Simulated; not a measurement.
Gradients in Bi₂S₃ at several cell volumes

Reference cell: an entry of the Crystallography Open Database (COD), ions relaxed with PBE at fixed cell.

```cif
data_Bi2S3
_symmetry_space_group_name_H-M 'Pnma'
_symmetry_Int_Tables_number 62
_cell_length_a 11.3450
_cell_length_b 3.9940
_cell_length_c 11.1930
_cell_angle_alpha 90.000
_cell_angle_beta 90.000
_cell_angle_gamma 90.000
loop_
_atom_site_label
_atom_site_type_symbol
_atom_site_symmetry_multiplicity
_atom_site_Wyckoff_symbol
_atom_site_fract_x
_atom_site_fract_y
_atom_site_fract_z
Bi1 Bi 4 c 0.4866 0.2500 0.3251
Bi5 Bi 4 c 0.3388 0.7500 0.0320
S9 S 4 c 0.2845 0.2500 0.1922
S13 S 4 c 0.5498 0.7500 0.1292
S17 S 4 c 0.3780 0.7500 0.4438
```

One atom of each set is listed.

The numbers come from a DFT calculation (PBE, plane waves and PAW, scalar-relativistic, 420 eV cutoff, Γ-centred 3×7×3 k-points, Fermi–Dirac smearing 0.02 eV).

The cell is scaled uniformly, and the ions relax again at each size.

```csv
V/V₀,Bi1 V_zz (η),Bi5 V_zz (η),S9 V_zz (η),S13 V_zz (η),S17 V_zz (η)
0.96,4.66 (0.76),-15.82 (0.12),-1.97 (0.06),-3.68 (0.80),-7.86 (0.02)
0.97,5.44 (0.83),-16.68 (0.11),-2.14 (0.14),-3.80 (0.87),-8.12 (0.05)
1.00,?,?,?,?,?
1.01,8.06 (0.99),-20.2 (0.09),-2.88 (0.34),4.43 (0.89),-9.07 (0.18)
1.06,-11.99 (0.87),-25.5 (0.08),-3.74 (0.56),5.39 (0.68),-10.34 (0.34)
```

Question: Fill in the row for V/V₀ = 1.00 (V_zz in 10²¹ V/m²).

Answer: Bi1: 7.66 (0.99), Bi5: -19.52 (0.08), S9: -2.67 (0.34), S13: 4.24 (0.94), S17: -8.90 (0.16). Worked for Bi5: a power law through the other 4 rows, |V_zz| = 19.27 × (V/V₀)^4.79, gives 19.27 at V/V₀ = 1.00, against 19.52 from the run (-1.3 %). Logarithmic slopes d ln|V_zz|/d ln V over the series, for the sites that change steadily: Bi5 4.8, S9 6.5, S17 2.8. Point charges on a uniformly scaled lattice would give −1; atoms that shift within the cell as it changes, and charge that moves in the bonds, make the difference.

Spin–orbit coupling is left out, which by the program's warning shifts gradients at and beside heavy atoms such as Bi by some per cent, and by up to a factor of two. On some sites the largest principal value moves to another axis along the series, and the sign of V_zz can flip with it.

Time and hardware: 5 timed runs behind this (inputs of 20 atoms) took 2.8 to 4.9 min of wall time each (median 4.2 min), on 2 threads of Intel Xeon at 2.5 GHz (Skylake/Cascade Lake). Launch command: `dft run input.yaml --threads 2 --pin off --max-ram 5120MiB --backend cpu --events-out ev --progress --plain --runs-dir out`. The hosts were shared with other jobs. The program was a development build.
